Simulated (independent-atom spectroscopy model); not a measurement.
## Ion backscattering of BaBAsO₅

Material: BaBAsO₅, density 4.373 g/cm³ (from a DFT-relaxed cell). Calculated for a thin film: kinematic factor at the mean atomic weight, Rutherford cross section in the laboratory frame with L'Ecuyer screening, area = atoms × cross section. Energy loss, isotope splitting and nuclear resonances are left out, resolution is ideal, and atoms about as light as the ion give no peak.

Conditions: 2 MeV ⁷Li ions, scattering angle 170°.

```tsv
energy (keV)	assignment	relative intensity	kinematic factor	cross section (b/sr)
92	B	0.28	0.0462	0.0251
309	O	6.8	0.1544	0.124
1378	As	34.6	0.6888	3.14
1633	Ba	100.0	0.8163	9.08
```

Problem. How do the shares of the listed intensity compare with the atomic fractions?

Solution. Ba: 70.6 % of the intensity, 12.5 % of the atoms; As: 24.4 % of the intensity, 12.5 % of the atoms; O: 4.8 % of the intensity, 62.5 % of the atoms; B: 0.2 % of the intensity, 12.5 % of the atoms. The Rutherford cross section grows roughly as Z².
